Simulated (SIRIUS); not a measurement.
A self-consistent single point of InSb (Imm2, 2 atoms in the cell; from Materials Project mp-20012, changed as shown).

```
InSb
1.0
    0.00000     3.31661     3.31661
    3.31661     0.00000     3.31661
    3.31661     3.31661     0.00000
In Sb
1 1
Direct
  0.99397   0.00603   0.99397
  0.25000   0.25000   0.25000
```

Method: PBE, SSSP 1.1.2 precision PBE pseudopotentials (plane waves; SIRIUS).

SIRIUS settings:

```
key                                                                         value
--------------------------------------  -----------------------------------------
parameters.ngridk                                                           6 6 6
parameters.xc_functionals                            [XC_GGA_X_PBE, XC_GGA_C_PBE]
parameters.gk_cutoff                                                 9.487 1/bohr
parameters.pw_cutoff                                                    30 1/bohr
parameters.smearing                                                      gaussian
parameters.smearing_width                                           0.00367493 Ha
potentials                              SSSP 1.1.2 precision PBE pseudopotentials
parameters.electronic_structure_method                            pseudopotential
parameters.num_bands                                                           18
parameters.num_mag_dims                                                         0
parameters.num_dft_iter                                                       100
parameters.energy_tol                                                    1e-07 Ha
parameters.density_tol                                                      1e-06
mixer.type                                                               anderson
mixer.beta                                                                    0.3
mixer.use_hartree                                                           false
```

Results:

```
Quantity                                                 Result
------------------------------------------------  -------------
Number of valence electrons                                  28
Number of bands                                              18
Number of k-points after the program's reduction             46
Number of plane waves (most at a k-point)                  7150
Number of SCF iterations                                     26
FFT grid                                           90 × 90 × 90
Free energy E − TS                                -4487.3032 eV
Pressure                                               0.01 GPa
Largest force (vector length)                        0.229 eV/Å
```

Forces (eV/Å):
```tsv
atom	Fx	Fy	Fz
In1	0.000	0.229	0.000
Sb2	0.000	-0.229	0.000
```

Stress (GPa, positive for compression):
```
 0.01   0.00  -0.55
 0.00   0.00   0.00
-0.55   0.00   0.01
```

For comparison: a first run was changed to give this one (atom 1 moved by -0.04 angstrom along y), and from it to this one the free energy goes up by 2.3 meV/atom, the pressure hardly changes (-0.01 to 0.01 GPa) and the largest force goes from 0.000 to 0.229 eV/Å.

Spin-orbit coupling is left out, which matters for bands and gaps with elements this heavy. The structure comes from a collection of computed structures, made at another level of theory; the collection holds predicted forms beside known ones. No clean gap shows at this smearing width and mesh (spacing up to 0.27 Å⁻¹); the mesh is coarse for partly filled bands, so the values carry mesh errors. Semi-local functionals can close small gaps.

Cost on one core: very roughly 3 core-minutes.
